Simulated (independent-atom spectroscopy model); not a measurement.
## X-ray reflectivity of IrO₂ / MgO / SrTiO₃ / Al₂O₃

Model calculation of the specular X-ray reflectivity by Parratt recursion with Névot-Croce roughness and Henke factors; no beam divergence or background; θ is the grazing angle of incidence, not 2θ. Photon energy 8047.8 eV; layers from the top.

| layer | density (g/cm³) | thickness (nm) | roughness of its top (nm) |
| --- | --- | --- | --- |
| IrO₂ | 11.56 | 9.46 | 0.91 |
| MgO | 3.49 | 21.3 | 0.42 |
| SrTiO₃ | 4.5 | 27.5 | 0.27 |
| Al₂O₃ | 3.95 | substrate | 0.15 |

(θ (°), log₁₀ R): (0.070, -0.01), (0.090, -0.02), (0.110, -0.02), (0.130, -0.02), (0.150, -0.03), (0.170, -0.03), (0.190, -0.04), (0.210, -0.04), (0.230, -0.05), (0.250, -0.05), (0.270, -0.06), (0.290, -0.09), (0.310, -0.09), (0.330, -0.11), (0.350, -0.14), (0.370, -0.17), (0.390, -0.21), (0.410, -0.24), (0.430, -0.30), (0.450, -0.38), (0.470, -0.48), (0.490, -0.61), (0.510, -0.75), (0.530, -0.90), (0.550, -1.10), (0.570, -1.36), (0.590, -1.69), (0.610, -2.18), (0.630, -2.77), (0.650, -2.64), (0.670, -2.48), (0.690, -2.33), (0.710, -2.17), (0.730, -2.07), (0.750, -2.00), (0.770, -1.93), (0.790, -1.92), (0.810, -1.99), (0.830, -2.09), (0.850, -2.18), (0.870, -2.27), (0.890, -2.40), (0.910, -2.51), (0.930, -2.61), (0.950, -2.79), (0.970, -3.12), (0.990, -3.59), (1.010, -4.25), (1.030, -5.19), (1.050, -4.22)

The reflectivity stays below one half from 0.45° on. Away from its ends the grid shows 2 minima deeper than 0.02 in log₁₀ R, and log₁₀ R is -4.2 at 1.05°. Above the critical angle this step would barely resolve the fastest fringes.
